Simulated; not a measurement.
Input:

ZnCu$_{2}$GeS$_{4}$:
```
ZnCu2GeS4
1.0
   -2.62760     2.62760     5.26417
    2.62760    -2.62760     5.26417
    2.62760     2.62760    -5.26417
Zn Cu Ge S
1 2 1 4
Direct
  0.00000   0.00000   0.00000
  0.25000   0.75000   0.50000
  0.75000   0.25000   0.50000
  0.50000   0.50000   0.00000
  0.87283   0.87283   0.48808
  0.12717   0.61525   0.00000
  0.38475   0.38475   0.51192
  0.61525   0.12717   0.00000
```

This is the PBEsol-relaxed structure.

Task: All from the unnamed program at the PBEsol level (PAW), unless another level is named. Predict the Born charges (a third of the trace).

Result: Zn +2.09, Cu +0.65, Ge +2.90, S -1.57 e.

Task: Give the electronic dielectric constant ε∞ (DFPT).

Result: 9.90 (xx = yy), 10.8 (zz).

Space group I-42m. The first step of the workflow began from a Materials Project structure, measured or hypothetical; the Crystallography Open Database copy checked does not list it. Its standing as an ambient phase is unchecked. The PBEsol relaxation kept the symmetry of its start; its stability against distortions is not shown here. The run is not spin-polarised. Spin–orbit coupling is left out wherever it is not named.

Potentials: the later of the program's two PAW sets.
